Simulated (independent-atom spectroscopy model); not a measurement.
Model calculation of the refractive index n = 1 − δ + i β from Henke atomic scattering factors, independent atoms; the tables cover 30 eV to 30 keV.

The intended calculation: TiCr₃Cu₂Se₈, density 5.603 g/cm³, photon energy 12398.4 eV.

Q: This was typed. What does the program do?

```yaml
formula: TiCr3Cu2Se8
density: 5603   # g/cm3
photon_energy: 12398.4   # eV
```

A: It runs and returns δ = 6.250e-03, β = 2.095e-04. The density was typed in kg/m³, 1000 times too large, and δ and β scale with it. The sound input gives δ = 6.250e-06 and β = 2.095e-07.
